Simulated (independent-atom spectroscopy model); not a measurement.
X-ray reflectivity of MgF₂ / GaAs

Simulated: specular X-ray reflectivity by Parratt recursion with Névot-Croce roughness and Henke factors; no beam divergence or background; θ is the grazing angle of incidence, not 2θ. Photon energy 8047.8 eV; layers from the top.

```csv
layer,density (g/cm³),thickness (nm),roughness of its top (nm)
MgF₂,2.86,4.87,0.25
GaAs,5.32,substrate,0.81
```

(θ (°), log₁₀ R): (0.100, 0.00), (0.150, -0.01), (0.200, -0.01), (0.250, -0.03), (0.300, -0.10), (0.350, -1.20), (0.400, -1.94), (0.450, -2.67), (0.500, -3.38), (0.550, -3.40), (0.600, -3.16), (0.650, -3.04), (0.700, -2.99), (0.750, -3.00), (0.800, -3.04), (0.850, -3.10), (0.900, -3.19), (0.950, -3.30), (1.000, -3.43), (1.050, -3.57), (1.100, -3.73), (1.150, -3.90), (1.200, -4.07), (1.250, -4.24), (1.300, -4.38), (1.350, -4.49), (1.400, -4.55), (1.450, -4.58), (1.500, -4.59), (1.550, -4.60), (1.600, -4.62), (1.650, -4.64), (1.700, -4.68), (1.750, -4.72), (1.800, -4.78), (1.850, -4.84), (1.900, -4.91), (1.950, -4.99), (2.000, -5.06), (2.050, -5.13), (2.100, -5.20), (2.150, -5.27), (2.200, -5.32), (2.250, -5.38), (2.300, -5.42), (2.350, -5.47), (2.400, -5.51), (2.450, -5.56), (2.500, -5.60), (2.550, -5.64)

The reflectivity stays below one half from 0.35° on. Away from its ends the grid shows 1 minimum deeper than 0.02 in log₁₀ R, and log₁₀ R is -5.6 at 2.55°.
